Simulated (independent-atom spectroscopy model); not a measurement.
**X-ray fluorescence of LiNbO₂**

Material: LiNbO₂, density 5.666 g/cm³ (from a cell in the Crystallography Open Database). Simulated primary fluorescence of a thick homogeneous sample (Sherman equation, xraylib cascade cross sections); no secondary enhancement or detector response. Only a fixed set of main lines is modelled (Kα, Kβ; from Sc Lℓ, Lη, Lα, Lβ1-4,6,15, Lγ1-3; from Gd Mα and Mβ, which are rough), and Siegbahn partners within 80 eV are merged at their weighted mean. Lines under 1 keV or 0.3 % are left out.

Input settings:

```yaml
task: "xrf"
elements: ["Li", "Nb", "O"]
counts: [1, 1, 2]
density: 5.666   # g/cm^3
photon_energy: 30.0   # keV
incidence_angle: 45   # deg
take_off_angle: 45   # deg
```

Conditions: 30 keV photons, incidence 45°, take-off 45° from the surface.

| energy (keV) | assignment | relative intensity | depth (μm) |
| --- | --- | --- | --- |
| 2.166 | Nb Lα1,2 | 0.31 | 1.9 |
| 16.521 | Nb Kα2 | 52.0 | 37 |
| 16.615 | Nb Kα1 | 100.0 | 37 |
| 18.617 | Nb Kβ1,3 | 28.6 | 42 |
| 18.952 | Nb Kβ2 | 4.3 | 43 |

The depth is the 1/e sampling depth of each line in this geometry.

No peak is listed for Li, O: its lines are not excited, lie outside the range or fall under the cut.
